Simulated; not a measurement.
Consider the following.

VBiO4:
```
VBiO4
1.0
    3.86613     2.74281     0.00000
   -3.86613     2.74281     0.00000
   -2.92998     0.00000     4.37135
V Bi O
1 1 4
Direct
  0.36147   0.36147   0.00000
  0.92884   0.92884   0.50000
  0.06970   0.31223   0.66454
  0.73193   0.34591   0.04327
  0.34591   0.73193   0.95673
  0.31223   0.06970   0.33546
```

This is the r²SCAN-relaxed structure. Cartesian axes are those of the cell as given.

Q: All from DFT-r²SCAN with PAW potentials, unless another level is named. Estimate the Born charges (a third of the trace).

A: V +4.13, Bi +4.71, O -2.24 to -2.18 e.

Q: And the electronic dielectric constant ε∞ (DFPT)?

A: 4.81 (xx), 4.03 (yy), 4.75 (zz).

Space group C2. The workflow started from a Materials Project entry (that database holds measured and hypothetical structures alike); the Crystallography Open Database copy checked does not list it. It is not the phase usual at ambient conditions (monoclinic scheelite). Symmetry was held in the r²SCAN relaxation; of distortions, only those at the zone centre were tested. No spin polarisation was allowed. No Hubbard U is applied. Scalar-relativistic: spin–orbit coupling is off unless named, which matters more the heavier the elements.

Potentials: the later of the program's two PAW sets.
